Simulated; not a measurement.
HfO2 (rutile, P4_2/mnm) at seven volumes, plane-wave PAW HSE06, shape and atoms relaxed at each. One row is withheld.

```csv
V (Å³/atom),P (GPa),gap on the k-mesh (eV)
11.449,25.73,6.02
11.827,?,?
12.204,7.27,5.76
12.582,0.01,5.65
12.959,-6.16,5.55
13.337,-11.32,5.48
13.714,-15.63,5.42
```

Question: Fit the shown pressures and predict the withheld one.

Answer: P = (3/2)B₀(x^(7/2) − x^(5/2))[1 + (3/4)(B′ − 4)(x − 1)] with x = (V₀/V)^(2/3). Least squares on the six rows gives V₀ = 12.582 Å³/atom, B₀ = 221 GPa, B′ = 4.48. At V = 11.827, x = 1.0421 and P = 15.71 GPa. The run itself gave 15.77 GPa.

Question: Do the same for the gap.

Answer: A parabola in y = ln(V/V₀) gives E_g = 5.65 + (-3.3)y + (7)y² eV; at y = -0.0619 that is 5.88 eV. The run gave 5.89 eV.

The cell is a constructed one: a structure type filled with these elements; the Crystallography Open Database copy checked does not list it. It is not the phase usual at ambient conditions (monoclinic, space group No. 14). The HSE06 relaxation kept the symmetry of its start; whether a distortion lowers the energy is not shown. No spin polarisation was allowed. Scalar-relativistic: spin–orbit coupling is off unless named, which matters more the heavier the elements.

Potentials: the later of the program's two PAW sets.
